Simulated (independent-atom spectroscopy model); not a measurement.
# Ion backscattering of NaFeSe₂O₈

Material: NaFeSe₂O₈, density 3.784 g/cm³ (from a cell in the Crystallography Open Database). Calculated for a thin film: kinematic factor at the mean atomic weight, Rutherford cross section in the laboratory frame with L'Ecuyer screening, area = atoms × cross section. Energy loss, isotope splitting and nuclear resonances are left out, resolution is ideal, and atoms about as light as the ion give no peak.

Conditions: 0.3 MeV ¹H ions, scattering angle 160°.

```
energy (keV)  assignment  relative intensity  kinematic factor  cross section (b/sr)
       234.9           O                22.3            0.7830                 0.970
       253.1          Na                 5.3            0.8436                  1.84
       279.7          Fe                29.4            0.9324                  10.2
       285.5          Se               100.0            0.9517                  17.4
```

**Question.** How do the shares of the listed intensity compare with the atomic fractions?

**Answer.** Se: 63.7 % of the intensity, 16.7 % of the atoms; Fe: 18.7 % of the intensity, 8.3 % of the atoms; O: 14.2 % of the intensity, 66.7 % of the atoms; Na: 3.4 % of the intensity, 8.3 % of the atoms. The Rutherford cross section grows roughly as Z².
